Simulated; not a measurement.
SiSnO$_{3}$ in space group P4mm (No. 99; Si on 1b, Sn on 1a, O on 1b, O on 2c) at seven volumes, PBEsol (plane waves, PAW), shape and atoms relaxed at each. One row is withheld.

| V (Å³/atom) | P (GPa) | gap on the k-mesh (eV) |
|---|---|---|
| 10.251 | ? | ? |
| 10.589 | 6.44 | 0.53 |
| 10.927 | 3.01 | 0.61 |
| 11.265 | 0.00 | 0.71 |
| 11.602 | -2.65 | 0.82 |
| 11.940 | -5.03 | 0.93 |
| 12.278 | -7.10 | 1.01 |

Q: Fit the shown pressures and predict the withheld one.

A: Third-order Birch–Murnaghan: P = (3/2)B₀(x^(7/2) − x^(5/2))[1 + (3/4)(B′ − 4)(x − 1)] with x = (V₀/V)^(2/3). Least squares on the six rows gives V₀ = 11.265 Å³/atom, B₀ = 94.52 GPa, B′ = 3.13. At V = 10.251, x = 1.0649 and P = 10.31 GPa. The run itself gave 10.32 GPa.

Q: Do the same for the gap.

A: A parabola in y = ln(V/V₀) gives E_g = 0.72 + (3.3)y + (3)y² eV; at y = -0.0943 that is 0.43 eV. The run gave 0.50 eV, so the parabola fitted to the other six volumes does not extrapolate well to this one. The gaps alone do not show why; the band edges may move to other bands or k-points.

The cell is a constructed one: a structure type filled with these elements; neither database checked (COD, Materials Project) lists it. Whether it is the stable phase at ambient conditions was not checked. Symmetry was held in the PBEsol relaxation; its stability against distortions is not shown here. Spin–orbit coupling is left out wherever it is not named.

Potentials: the earlier of the program's two PAW sets. The files were generated under PBE; for other functionals the program regenerates the frozen cores, and for LDA and PBEsol the local potential too.
